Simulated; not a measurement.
Pt6SeS10: course of a relaxation

Method: DFT PBE+D3(BJ), scalar-relativistic, plane waves, PAW. Run with 420 eV cutoff, 4×4×3 k-mesh, Gaussian smearing of 0.10 eV, no spin polarisation.

What was changed: Se on a S site beside a S vacancy, charge +0, atoms relaxed.

Spin-orbit coupling is left out, which matters for the bands and energies of heavy elements.

In a supercell of 17 atoms the defect feels its periodic images, and the cell reads as a metal on the mesh, so a level in the gap can't be told from a carrier in the bands.

Spin polarisation was left out.

Command:

```bash
dft run input.yaml --threads 4 --pin off --max-ram 8192MiB --backend cpu --events-out ev --progress --plain --runs-dir out
```

Input:

```yaml
crystal:
  lattice:
    - [0.0, -6.2064721004, 0.0]
    - [5.3749625069, 3.1032360502, 0.0]
    - [0.0, 0.0, 9.3245486798]
  atoms:
    - { symbol: Pt, position: [0.6666666667, 0.3333333333, 0.0] }
    - { symbol: Pt, position: [0.6666666667, 0.3333333333, 0.5] }
    - { symbol: Pt, position: [0.0, 0.0, 0.0] }
    - { symbol: Pt, position: [0.0, 0.0, 0.5] }
    - { symbol: Pt, position: [0.3333333333, 0.6666666667, 0.0] }
    - { symbol: Pt, position: [0.3333333333, 0.6666666667, 0.5] }
    - { symbol: Se, position: [0.3333333333, 0.3333333333, 0.1293758707] }
    - { symbol: S, position: [0.3333333333, 0.3333333333, 0.6293758707] }
    - { symbol: S, position: [0.6666666667, 0.0, 0.1293758707] }
    - { symbol: S, position: [0.6666666667, 0.0, 0.6293758707] }
    - { symbol: S, position: [0.0, 0.6666666667, 0.1293758707] }
    - { symbol: S, position: [0.0, 0.6666666667, 0.6293758707] }
    - { symbol: S, position: [0.6666666667, 0.6666666667, 0.8706241293] }
    - { symbol: S, position: [0.0, 0.3333333333, 0.3706241293] }
    - { symbol: S, position: [0.0, 0.3333333333, 0.8706241293] }
    - { symbol: S, position: [0.3333333333, 1.0, 0.3706241293] }
    - { symbol: S, position: [0.3333333333, 1.0, 0.8706241293] }
basis:
  ecutwfc: 420
  xc_grid: 2
kpoints:
  mp_grid: { grid: [4, 4, 3], shift: [0.0, 0.0, 0.0] }
hamiltonian:
  xc: pbe
  dispersion: d3bj
scf:
  occupations: { method: gaussian, width: 0.1 }
output:
  forces: true
  stress: false
  eigenvalues: true
  write_density: true
  write_potential: true
  elf: true
  volumetric_format: npy
relax:
  adjacent_minimum: "off"
  f_tol: 0.02
  max_steps: 60
```

F is the free energy.

Steps:

```
step F − F(1) (eV) largest force component (eV/Å)
   1         0.0000                           1.969
   2        -0.3242                           0.309
   3        -0.3588                           0.135
   4        -0.3611                           0.027
   5        -0.3613                           0.003
```

Relaxed structure:

```
CELL_PARAMETERS angstrom
0.00000 -6.20647 0.00000
5.37496 3.10324 0.00000
0.00000 0.00000 9.32455
ATOMIC_POSITIONS crystal
Pt 0.67221 0.33364 0.99640
Pt 0.66407 0.33844 0.50393
Pt 0.99963 0.99963 0.99700
Pt 0.99072 0.99072 0.50354
Pt 0.33364 0.67221 0.99640
Pt 0.33844 0.66407 0.50393
Se 0.33938 0.33938 0.14322
S 0.34001 0.34001 0.62723
S 0.66808 0.99911 0.12727
S 0.66499 0.98924 0.62671
S 0.99911 0.66808 0.12727
S 0.98924 0.66499 0.62671
S 0.66463 0.66463 0.86658
S 0.99726 0.33133 0.37440
S 0.00584 0.33476 0.86719
S 0.33133 0.99726 0.37440
S 0.33476 0.00584 0.86719
```

The run converged. It took 110 s on 4 threads of Arm Neoverse V1, with other jobs on the host, peak memory 1.3 GiB.